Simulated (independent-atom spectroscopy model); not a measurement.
# Ion backscattering of TiSiIr

Material: TiSiIr, density 10.237 g/cm³ (from a DFT-relaxed cell). Simulated ion backscattering from a thin film (Rutherford cross sections with L'Ecuyer screening, mean atomic weights, no energy loss or resonances); ideal resolution, and atoms about as light as the ion give no peak.

Input settings:

```yaml
task: "rbs"
elements: ["Ti", "Si", "Ir"]
counts: [1, 1, 1]
density: 10.237   # g/cm^3
ion: "Li"
ion_energy: 3.0   # MeV
scattering_angle: 170   # deg
```

Conditions: 3 MeV ⁷Li ions, scattering angle 170°.

```
energy (keV)  assignment  relative intensity  kinematic factor  cross section (b/sr)
        1089          Si                 3.0            0.3630                 0.227
        1669          Ti                 7.9            0.5565                 0.608
        2595          Ir               100.0            0.8651                  7.65
```
